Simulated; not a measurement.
Cu₃Sn: two-dimensional strain map

These are results of an electronic-structure code, DFT PBEsol, scalar-relativistic, plane waves, PAW, not measurements. The runs took a 420 eV cutoff, a Γ-centred 14×14×14 mesh and Gaussian smearing (0.15 eV). No spin polarisation. Energies are free energies at this smearing, counted from the undisturbed cell; pressure is positive in compression.

The starting cell (relaxed at this level; with this scan's settings it stands at 0.1 GPa; it needn't be the usual structure):

```
Cu Sn
1.0
     0.00000    3.02604    3.02604
     3.02604    0.00000    3.02604
     3.02604    3.02604    0.00000
Cu Sn
3 1
Cartesian
  3.0260 3.0260 3.0260
  4.5391 4.5391 4.5391
  1.5130 1.5130 1.5130
  0.0000 0.0000 0.0000
```

The cell is strained by p along both x and y and by q along z, fractional coordinates fixed. Points are written (p, q).

Energy above the undisturbed cell in meV/atom (a dash: not computed):

```csv
p \ q,-0.050,-0.025,0.000,0.025,0.050
-0.050,158.5,107.1,67.1,36.9,15.4
-0.025,66.5,–,16.0,–,-1.0
0.000,16.6,–,0.0,–,11.9
0.050,11.2,–,47.1,–,101.8
```

Pressure in GPa:

| p \ q | -0.050 | -0.025 | 0.000 | 0.025 | 0.050 |
| --- | --- | --- | --- | --- | --- |
| -0.050 | 29.8 | 23.2 | 17.5 | 12.5 | 8.2 |
| -0.025 | 17.4 | – | 7.7 | – | 0.4 |
| 0.000 | 7.8 | – | 0.1 | – | -5.5 |
| 0.050 | -5.0 | – | -9.7 | – | -12.9 |

Timing: 14 of the runs behind this (PBEsol single point; inputs of 4 atoms) took 5.8 to 18 s of wall time each (median 14 s), on 1 to 2 threads of Arm Neoverse V2 or Intel Xeon 6975P-C (Granite Rapids). Launch command of the longest: `dft run input.yaml --threads 2 --pin off --max-ram 5120MiB --backend cpu --events-out ev --progress --plain --runs-dir out`. The hosts were shared, and the program was a development build.
